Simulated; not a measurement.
Starting cell, ZrSe$_{2}$ (CdI2 type):

```yaml
crystal:
  lattice:
    - [3.78852, 0.00000, 0.00000]
    - [-1.89426, 3.28095, 0.00000]
    - [0.00000, 0.00000, 6.18210]
  atoms:
    - { symbol: Zr, position: [0.00000, 0.00000, 0.00000] }
    - { symbol: Se, position: [0.33333, 0.66667, 0.25371] }
    - { symbol: Se, position: [0.66667, 0.33333, 0.74629] }
```

In each cell atom 3 (Se, nearest neighbour Zr at 2.692 Å; its periodic images, 3.8 Å or more away, move with it) moves by s·(0.000, 0.000, 1.000) (along Cartesian z), the rest being held.

The numbers are results of r2SCAN+rVV10 (plane waves to 500 eV, PAW, scalar-relativistic), not measurements. k mesh 8×8×5 (Γ-centred), Fermi-Dirac smearing 0.05 eV. As the smearing reaches across the gap at some points, energies and forces of such displacements shift with the k mesh and the smearing. F∥ is the force on the atom along that direction. ZrSe2 is run without spin polarisation. ZrSe2 was relaxed with its symmetry unable to fall.

```json
[
 {"s (Å)": "-0.810", "F∥ (eV/Å)": "4.327"},
 {"s (Å)": "-0.648", "F∥ (eV/Å)": "3.995"},
 {"s (Å)": "-0.486", "F∥ (eV/Å)": "3.419"},
 {"s (Å)": "-0.324", "F∥ (eV/Å)": "2.537"},
 {"s (Å)": "-0.162", "F∥ (eV/Å)": "1.371"},
 {"s (Å)": "0.000", "F∥ (eV/Å)": "0.002"},
 {"s (Å)": "0.162", "F∥ (eV/Å)": "-1.493"},
 {"s (Å)": "0.324", "F∥ (eV/Å)": "-3.052"},
 {"s (Å)": "0.486", "F∥ (eV/Å)": "-4.593"},
 {"s (Å)": "0.648", "F∥ (eV/Å)": "-5.993"},
 {"s (Å)": "0.810", "F∥ (eV/Å)": "-7.076"}
]
```

Q: What is the force constant k = d²E/ds² of this move at s = 0?

A: 8.91 eV/Å². The forces along the line at the two nearest points give (1.371 − (-1.493)) / (2·0.162) = 8.84 eV/Å²; the next pair corrects for the finite step.

(For displaced atoms, the force is minus the slope of the energy, and its curvature is a force constant, which sets phonon frequencies.)
